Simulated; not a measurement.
The relaxed structure here is a generated cell of Pb: the first start was made by placing the elements on the sites of a structure type, and the end was not matched to a known phase here, so it may be hypothetical. Known forms of Pb include space group No. 225.

One stationary structure of Pb. Space group Pm-3m (No. 221), simple cubic type. Computed with PBEsol (plane waves to 420 eV, PAW, scalar-relativistic).

```xyz
1
Lattice="3.1832 0.0000 0.0000 0.0000 3.1832 0.0000 0.0000 0.0000 3.1832" Properties=species:S:1:pos:R:3 pbc="T T T"
Pb     0.0000     0.0000     0.0000
```

For Pb, the volume per atom comes out as 32.25 Å³, the density is 10.67 g/cm³ and the band gap comes out as zero (metallic). The density of states at the Fermi level is about 0.69 states/eV/atom (0.05 eV Fermi–Dirac broadening, 15×15×15 k-mesh). The shortest distances is Pb–Pb 3.18 Å and the k-mesh is 15×15×15.

No spin polarisation in the result.

The run could not lose the symmetry of its start: the end is stationary, and may be a saddle point rather than a minimum.
